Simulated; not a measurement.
The relaxed structure here is a generated cell of CoO: the first start was made by a random draw of sites in a space group, and the end was not matched to a known phase here, so it may be hypothetical. Known forms of CoO include space group No. 225.

One stationary structure of CoO. Space group Pm-3m (No. 221), AFLOW prototype AB_cP6_221_c_d (as in NbO). Level of theory: PBEsol (plane waves to 420 eV, PAW, scalar-relativistic).

```cif
data_Co3O3
_chemical_formula_sum 'Co3 O3'
_space_group_name_H-M_alt 'Pm-3m'
_space_group_IT_number 221
_space_group_name_Hall '-P 4 2 3'
_cell_length_a 3.75858
_cell_length_b 3.75858
_cell_length_c 3.75858
_cell_angle_alpha 90.000
_cell_angle_beta 90.000
_cell_angle_gamma 90.000
loop_
_atom_site_label
_atom_site_type_symbol
_atom_site_symmetry_multiplicity
_atom_site_Wyckoff_symbol
_atom_site_fract_x
_atom_site_fract_y
_atom_site_fract_z
_atom_site_occupancy
Co1 Co 3 d 0.00000 0.00000 0.50000 1
O1 O 3 c 0.00000 0.50000 0.50000 1
```

Q: Estimate the magnetic moment that PBEsol returns for this input.

A: Net 0.68 μB/atom, ferromagnetic.

Spin state reached: ferromagnetic (net 0.68 μB/atom), from parallel starting moments; other spin orders were not run from this start. Real CoO is an antiferromagnetic insulator. The d or f electrons are treated with no Hubbard U. A magnetic insulating state can be missed without it.

The run could not lose the symmetry of its start, so the end can be a saddle point.

All atoms sit on sites fixed by symmetry, so only the cell could relax.
